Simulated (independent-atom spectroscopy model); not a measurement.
## Data sheet for DyMg₃ from an independent-atom model

Density 4.075 g/cm³ (from a cell in the Crystallography Open Database); formula mass 235 g/mol; mass fractions Dy 69.0 %, Mg 31.0 %.

**Photoelectron survey.** Simulated survey. Each area is atoms × Dirac-Hartree-Slater cross section × dipole angular factor (unpolarised light) × TPP-2M mean free path, with flat transmission and tabulated elemental binding energies, so there are no chemical shifts. The TPP-2M gap parameter is set to 0, which shortens the paths if the solid is an insulator. Listed are full shells bound by more than 14 eV, with kinetic energy above 150 eV and area above 1 % of the strongest (a doublet is listed only if both partners pass the cuts on binding and kinetic energy, and then whole if its stronger partner passes 1 %); Auger lines and the 2s levels of N, O and F are left out, and shallow levels are bands in real solids.

Conditions: photon energy 1486.7 eV, 90° between source and analyser.

Peaks as binding energy (eV) (assignment, relative intensity): 26.3 (Dy 5p, 8.2), 49.3 (Mg 2p, 8.4), 49.9 (Dy 5s, 3.0), 88.6 (Mg 2s, 17.7), 153.6 (Dy 4d, 99.5), 293.2 (Dy 4p3/2, 35.2), 333.5 (Dy 4p1/2, 15.7), 414.2 (Dy 4s, 13.3), 1292.0 (Dy 3d5/2, 100.0), 1303.0 (Mg 1s, 83.9), 1333.0 (Dy 3d3/2, 59.5).

**Electron mean free paths.** Calculated: TPP-2M for λ, Dirac partial waves of free atoms for elastic scattering, and the effective attenuation length L = λ(1 − 0.738 ω), ω being the single-scattering albedo. The TPP-2M gap parameter is set to 0, which shortens the paths if the solid is an insulator. Both formulas are extrapolated above 2 keV.

TPP-2M valence count per formula unit: 15; free-electron plasmon energy 14.7 eV.

| energy (eV) | inelastic λ (nm) | elastic (nm) | transport (nm) | albedo | attenuation length (nm) |
| --- | --- | --- | --- | --- | --- |
| 100 | 0.542 | 0.397 | 1.38 | 0.282 | 0.429 |
| 300 | 0.987 | 0.753 | 3.17 | 0.237 | 0.814 |
| 345 | 1.08 | 0.819 | 3.57 | 0.233 | 0.898 |
| 1000 | 2.35 | 1.55 | 9.64 | 0.196 | 2.01 |
| 1140 | 2.60 | 1.68 | 11.3 | 0.188 | 2.24 |
| 2000 | 4.07 | 2.41 | 22.5 | 0.153 | 3.61 |
| 5000 | 8.63 | 4.45 | 79.6 | 0.098 | 8.01 |
| 8000 | 12.8 | 6.17 | 160 | 0.074 | 12.1 |

**Photon attenuation.** Computed as the mass-weighted sum of elemental attenuation coefficients from the Elam tables.

```
hν (keV)  μ/ρ (cm²/g)  half-value layer (mm)  photo (%)  coherent (%)  incoherent (%)
      10        206.8                0.00822       98.6           1.3             0.0
      15        72.12                 0.0236       97.4           2.4             0.1
   17.48        48.11                 0.0354       96.8           3.0             0.2
    18.6        40.84                 0.0417       96.4           3.3             0.2
    21.7        27.13                 0.0627       95.5           4.1             0.4
      50        3.019                  0.563       85.0          11.1             3.9
   59.54        8.944                  0.190       95.8           2.9             1.3
     105        2.093                  0.813       89.8           4.7             5.5
     150       0.8634                   1.97       81.4           6.0            12.6
   661.7      0.08408                   20.2       17.3           3.8            78.9
```

**X-ray fluorescence.** Simulated primary fluorescence of a thick homogeneous sample (Sherman equation, xraylib cascade cross sections); no secondary enhancement or detector response. Only a fixed set of main lines is modelled (Kα, Kβ; from Sc Lℓ, Lη, Lα, Lβ1-4,6,15, Lγ1-3; from Gd Mα and Mβ, which are rough), and Siegbahn partners within 80 eV are merged at their weighted mean. Lines under 1 keV or 0.3 % are left out.

Conditions: 17.479 keV photons, incidence 45°, take-off 45° from the surface.

```tsv
energy (keV)	assignment	relative intensity	depth (μm)
1.291	Dy Mα1,2	1.0	1.4
5.743	Dy Lℓ	3.3	6.3
6.491	Dy Lα1,2	100.0	8.1
6.534	Dy Lη	1.7	8.2
7.204	Dy Lβ4	15.6	9.9
7.248	Dy Lβ1	76.6	10
7.370	Dy Lβ3	22.6	10
7.374	Dy Lβ6	1.3	10
7.636	Dy Lβ2,15	23.0	11
8.426	Dy Lγ1	9.1	6.8
8.737	Dy Lγ2,3	5.3	5.8
```

The depth is the 1/e sampling depth of each line in this geometry.
